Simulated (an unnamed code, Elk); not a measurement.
# Core holes on Ag in elemental Ag

```yaml
crystal:
  lattice:
    - [4.14687, 0.00000, 0.00000]
    - [0.00000, 4.14687, 0.00000]
    - [0.00000, 0.00000, 4.14687]
  atoms:
    - { symbol: Ag, position: [0.00000, 0.00000, 0.00000] }
    - { symbol: Ag, position: [0.50000, 0.50000, 0.00000] }
    - { symbol: Ag, position: [0.50000, 0.00000, 0.50000] }
    - { symbol: Ag, position: [0.00000, 0.50000, 0.50000] }
```

The cell is held at a set volume and isn't relaxed, so it needn't be at zero pressure.

All numbers are PBE results (scalar-relativistic) from Elk 11.2.3 (with local patches), with a Γ-centred 6×6×6 k mesh, Fermi–Dirac smearing of 0.082 eV, R·Kmax = 7, lmax = 8, sphere radii Ag 2.63 bohr, no spin polarisation. Methods: all-electron APW+lo with Dirac cores.

Elk's basis wasn't converged run by run.

Part or all of an electron is taken from a core state of atom 1 (Ag) and put into the lowest empty bands, so the cell stays neutral. The hole repeats at 4.1 Å and is shared by both spins, which makes its energy higher than that of a spin-polarised hole, most of all for deep s shells.

```tsv
hole	ground-state level below the Fermi level (eV)	ΔE per electron (eV)	level below the new Fermi level (eV)	valence charge drawn into the sphere (e)
0.50 in 3p3/2	544.41	550.19	556.42	?
1.00 in 3p3/2	544.41	556.36	568.84	0.730
```

Problem. Give the missing entry: row "0.50 in 3p3/2", column "valence charge drawn into the sphere (e)".

Solution. 0.383.

Problem. Which two entries should agree by Slater's transition-state argument, and do they?

Solution. The level at half a hole and the energy of the whole hole: 556.42 against 556.36 eV, a difference of 0.06 eV. The whole hole costs 12.0 eV more than the depth of the ground-state level.

Problem. What does the unnamed code give on PAW files with a hole dataset, in the same cell and mesh (cutoff 420 eV, files made under PBE, valence without spin)?

Solution. 3p 566.10 eV. For p, d and f shells these are weighted means of the spin–orbit lines, which lie above the line of higher j. 

Problem. Replace the atom by Cd (the equivalent core). How alike is the screening?

Solution. The sphere gains 0.765 e over the ground state, against 0.730 e of valence charge with the whole hole.

The d density of states in the atom's sphere (states/eV, from each run's Fermi level), which dipole absorption from the hole's shell reaches:

```csv
E (eV),ground state,whole hole,Z+1
-1.0,0.115,0.011,0.011
-0.5,0.075,0.017,0.016
0.0,0.052,0.019,0.019
0.5,0.074,0.022,0.022
1.0,0.073,0.025,0.025
1.5,0.064,0.027,0.027
2.0,0.057,0.022,0.023
2.5,0.056,0.021,0.021
3.0,0.045,0.029,0.029
3.5,0.038,0.030,0.029
4.0,0.052,0.039,0.039
4.5,0.058,0.051,0.052
5.0,0.058,0.061,0.060
5.5,0.070,0.066,0.065
6.0,0.075,0.052,0.053
6.5,0.077,0.048,0.047
7.0,0.063,0.078,0.071
7.5,0.043,0.071,0.065
8.0,0.070,0.072,0.072
8.5,0.090,0.072,0.084
9.0,0.074,0.052,0.063
9.5,0.082,0.056,0.053
```

Wall-clock times with 4 atoms in the input: unnamed code, 8.5 s, on one thread of Arm Neoverse V1. Time covers all that its run computed. The hosts were shared, so the times are rough. The unnamed code was a development build.
